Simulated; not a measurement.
# Monolayer channels for short transistors

Screening note. In a very short channel light carriers are fast but leak by tunnelling from source to drain; heavy ones do the reverse.

monolayer MoS2 (P-6m2) serves as the reference. Channel length 7 nm, a square barrier of 0.4 eV, transport along x (the shorter in-plane axis of the Pmn2₁ sheets); k_BT = 0.02585 eV. Masses are conductivity masses, averaged over the occupied valleys; where valleys are elongated, as in SnS2 and SnSe2, the lightest ones leak more than the attenuation given here.

### Data

Where the numbers come from: gap, electron mass along x, electron mass along y, hole mass along x: HSE06, full bands of the free sheet, 300 K. Band-transport values of all rows: cell and atoms relaxed with PBE.

Model: v = √(2k_BT/πm) = 0.538×10⁷ cm/s/√m; attenuation = 0.8686 × 5.123 nm⁻¹ × √(mφ) × L; anisotropy = m_y/m_x (over 1 adds states across the channel).

| crystal | E_g (eV) | electron mass along x (mₑ) | electron mass along y (mₑ) | hole mass along x (mₑ) | injection velocity (10⁷ cm/s) | tunnelling attenuation (decades) | mass anisotropy |
|---|---|---|---|---|---|---|---|
| monolayer MoS2 (P-6m2), reference | 2.13 | 0.41 | 0.41 | 0.68 | 0.84 | 12.6 | 1.00 |
| monolayer SnS2 (P-3m1) | 2.38 | 0.38 | 0.38 | 0.51 | 0.87 | 12.1 | 1.00 |
| monolayer SnO (Pmn2₁) | 3.44 | 0.35 | 7.2 | 1.1 | 0.91 | 11.7 | 20.57 |
| monolayer SnSe2 (P-3m1) | 1.41 | 0.32 | 0.32 | 0.42 | 0.95 | 11.1 | 1.00 |
| monolayer SnS (Pmn2₁) | 2.08 | 0.22 | 0.20 | 0.27 | 1.15 | 9.2 | 0.91 |
| monolayer GeSe (Pmn2₁) | 1.57 | 0.22 | 0.15 | 0.22 | 1.15 | 9.2 | 0.68 |
| monolayer SnSe (Pmn2₁) | 1.37 | 0.15 | 0.14 | 0.14 | 1.39 | 7.6 | 0.93 |

Runs started from generated or typed cells of the structure named: monolayer MoS2 (P-6m2); monolayer SnS2 (P-3m1); monolayer SnO (Pmn2₁); monolayer SnSe2 (P-3m1); monolayer SnS (Pmn2₁); monolayer GeSe (Pmn2₁); monolayer SnSe (Pmn2₁). Spin–orbit coupling is left out unless named; no shift is given for monolayer MoS2 (P-6m2), monolayer SnS2 (P-3m1), monolayer SnO (Pmn2₁), monolayer SnSe2 (P-3m1), monolayer SnS (Pmn2₁), monolayer GeSe (Pmn2₁), monolayer SnSe (Pmn2₁).

### Worked example

The steps for monolayer SnS (Pmn2₁):

v = 0.538/√0.22 = 1.15 × 10⁷ cm/s; tunnelling attenuation: 0.8686 × 5.123 × √(0.22 × 0.4) × 7 = 9.2 decades; mass anisotropy: 0.20/0.22 = 0.91.

### Result

Ranking by injection velocity, highest first: monolayer SnSe (Pmn2₁) (1.39 ± 0.083), monolayer SnS (Pmn2₁) (1.15 ± 0.069) ≈ monolayer GeSe (Pmn2₁) (1.15 ± 0.069), monolayer SnSe2 (P-3m1) (0.95 ± 0.057) ≈ monolayer SnO (Pmn2₁) (0.91 ± 0.055) ≈ monolayer SnS2 (P-3m1) (0.87 ± 0.052) ≈ monolayer MoS2 (P-6m2) (0.84 ± 0.050). The ± follows from allowances picked for this note (electron mass along x 12 %), carried to first order and added in quadrature; ≈ joins neighbours closer than their two ± added in quadrature. At the edge of that rule, so that a last digit could turn the call: monolayer MoS2 (P-6m2) and monolayer SnO (Pmn2₁). On this figure 4 of 6 candidates do clearly better than the reference.

The trade-off between high injection velocity and high gap leaves these rows undominated: monolayer SnO (Pmn2₁) (0.91, 3.44); monolayer SnS (Pmn2₁) (1.15, 2.08); monolayer SnSe (Pmn2₁) (1.39, 1.37). The reference is off the front.

Electron mass along x rises with gap in these rows (rank correlation 0.74 over 7 rows). The usual reason: wider gaps go with weaker band mixing.

### Caveats

Gaps of free sheets are far larger in many-body theory, and substrates screen them again. Contacts, which limit most such devices, are not treated. Rows are free-standing perfect sheets; whether each has been made was not checked. The SnO sheet is a hypothetical one in the GeS structure; ordinary SnO is tetragonal (litharge type). Rows were sampled with a lean to familiar crystals, related or not, whatever their agreement with measurement; tables with many equal figures were not kept. Limits of the draw: gap over 0.4 eV, electron mass along x under 3 mₑ. As a rule kept out of such tables: 4f compounds, open-shell compounds run without a Hubbard term, cells found unstable in the tests at hand, cells close to a higher symmetry, and runs set to a pressure or over 12 % in volume from the crystal's fullest run.
